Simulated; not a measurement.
Here is the system:

PbI₂ (CdI2 type)

```
PbI2
1.0
    4.43966     0.00000     0.00000
   -2.21983     3.84486     0.00000
    0.00000     0.00000     6.74199
Pb I
1 2
Cartesian
  0.00000   0.00000   0.00000
  0.00000   2.56324   1.88936
  2.21983   1.28162   4.85263
```

In each cell atom 3 (I, nearest neighbour Pb at 3.184 Å; its periodic images, 4.4 Å or more away, move with it) moves by s·(1.000, 0.000, 0.000) (along Cartesian x), the rest being held.

Method: PBEsol-D3(BJ) (plane waves to 420 eV, PAW, scalar-relativistic). k mesh 7×7×4 (Γ-centred), Fermi-Dirac smearing 0.05 eV. The energy includes the smearing's −TS. PbI2 was relaxed with its symmetry unable to fall. Spin-orbit coupling is left out, though I and Pb are heavy. The PAW data are the program's earlier set. The zero of ΔE is the undisplaced structure.

The scan covers s from -0.960 to 0.960 Å in 11 points.

### Question
Is the energy the same for equal positive and negative displacements?

### Answer
Even: the same for both signs. With its periodic images moving along, the atom's site symmetry in this cell is 3m..

### Question
What is the force constant k = d²E/ds² of this move at s = 0?

### Answer
2.08 eV/Å².

(For displaced atoms, the force is minus the slope of the energy, and its curvature is a force constant, which sets phonon frequencies.)
